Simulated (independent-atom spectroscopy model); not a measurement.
X-ray reflectivity of Cr / Rh / GaAs

Simulated: specular X-ray reflectivity by Parratt recursion with Névot-Croce roughness and Henke factors; no beam divergence or background; θ is the grazing angle of incidence, not 2θ. Photon energy 8047.8 eV; layers from the top.

| layer | density (g/cm³) | thickness (nm) | roughness of its top (nm) |
| --- | --- | --- | --- |
| Cr | 6.84 | 28.8 | 0.44 |
| Rh | 11.15 | 1.97 | 0.16 |
| GaAs | 5.32 | substrate | 0.66 |

(θ (°), log₁₀ R): (0.080, -0.02), (0.110, -0.03), (0.140, -0.04), (0.170, -0.05), (0.200, -0.06), (0.230, -0.07), (0.260, -0.09), (0.290, -0.12), (0.320, -0.16), (0.350, -0.27), (0.380, -0.62), (0.410, -0.78), (0.440, -1.21), (0.470, -1.39), (0.500, -1.22), (0.530, -1.66), (0.560, -2.21), (0.590, -1.62), (0.620, -1.65), (0.650, -2.30), (0.680, -2.68), (0.710, -1.95), (0.740, -1.93), (0.770, -2.46), (0.800, -3.67), (0.830, -2.35), (0.860, -2.17), (0.890, -2.45), (0.920, -3.78), (0.950, -2.96), (0.980, -2.46), (1.010, -2.51), (1.040, -3.06), (1.070, -4.44), (1.100, -2.93), (1.130, -2.70), (1.160, -2.89), (1.190, -3.75), (1.220, -3.83), (1.250, -3.07), (1.280, -2.97), (1.310, -3.29), (1.340, -4.59), (1.370, -3.80), (1.400, -3.28), (1.430, -3.27), (1.460, -3.69), (1.490, -5.80), (1.520, -3.93), (1.550, -3.53)

The reflectivity stays below one half from 0.38° on. Away from its ends the grid shows 9 minima deeper than 0.02 in log₁₀ R, and log₁₀ R is -3.5 at 1.55°.
